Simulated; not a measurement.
TiC2 in space group P-3m1 (No. 164; Ti on 1a, C on 2d), DFT-PBE with PAW potentials, all energies at zero smearing, with the estimated change up to a 700 eV cutoff added, with one set of potentials and settings (totals compare only within such a set). Cell of 3 atoms (1 Ti, 2 C): -3000.190 eV.

```json
[
 {"element": "Ti", "reference phase": "P6/mmm, 3 atoms in the cell", "E (eV/atom)": "-2499.6763"},
 {"element": "C", "reference phase": "P6_3/mmc, 4 atoms in the cell", "E (eV/atom)": "-250.9463"}
]
```

Formation energy per atom, worked out: (-3000.190 − 1×(-2499.6763) − 2×(-250.9463))/3 = 0.460 eV/atom (44 kJ per mol of atoms), at 0 K, without zero-point energy or fitted corrections.

The start of the workflow was typed in or built on a structure type; neither database checked (COD, Materials Project) lists it. Whether it is the stable phase at ambient conditions was not checked. The PBE relaxation kept the symmetry of its start; whether a distortion lowers the energy is not shown. No spin polarisation was allowed. The volume moved by 16 % from the start of the relaxation. Its formation energy is positive at this level, so the cell may be metastable or incomplete. The references are the lowest solids computed at this level, not always the standard phases.

Potentials: the earlier of the program's two PAW sets.
